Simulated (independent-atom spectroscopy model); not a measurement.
Model calculation of the angle-resolved photoelectron peak ratio of a uniform film on a substrate, with effective attenuation lengths from TPP-2M inelastic mean free paths (nominal band gaps) corrected for elastic scattering by the single-scattering albedo, Dirac-Hartree-Slater cross sections, magic-angle geometry in the dipole approximation. Angles are from the surface normal. Film Cr (6.94 g/cm³) on Al₂O₃ (3.95 g/cm³), photon energy 9251.7 eV, peaks Cr 1s (film) and Al 1s (substrate).

Attenuation lengths: 3.95 nm for the film peak in the film, 8.46 nm for the substrate peak in the film and 12.7 nm in the substrate.

Task: The model is R = R∞·[1 − exp(−d/(L_f cos θ))]/exp(−d/(L_s cos θ)), with L_f and L_s the lengths of the film and substrate peaks in the film, and R∞ = 5.241 the ratio of the two bulk signals. How thick is the film?

```csv
emission angle (°),film/substrate ratio
0,1.04
10,1.06
20,1.11
30,1.20
40,1.36
45,1.47
50,1.62
55,1.82
```

Result: d = 0.79 nm. At normal emission 1 − exp(−d/L_f) = 0.181 and exp(−d/L_s) = 0.911, which gives R ≈ 1.04.
